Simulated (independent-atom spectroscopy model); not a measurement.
Angle-resolved photoemission from 3.4 nm Pt on Si

Simulated: angle-resolved photoelectron peak ratio of a uniform film on a substrate, with effective attenuation lengths from TPP-2M inelastic mean free paths (nominal band gaps) corrected for elastic scattering by the single-scattering albedo, Dirac-Hartree-Slater cross sections, magic-angle geometry in the dipole approximation. Angles are from the surface normal. Film Pt (21.2 g/cm³) on Si (2.33 g/cm³), photon energy 1486.7 eV, peaks Pt 4d5/2 (film) and Si 2s (substrate).

Attenuation lengths: 1.00 nm for the film peak in the film, 1.11 nm for the substrate peak in the film and 2.75 nm in the substrate.

The ratio is R = R∞·[1 − exp(−d/(L_f cos θ))]/exp(−d/(L_s cos θ)), with L_f and L_s the first two lengths and R∞ = 5.668 the ratio of the bulk signals, which holds the third.

```
emission angle (°)  film/substrate ratio
                 0                   117
                10                   123
                20                   144
                30                   191
```
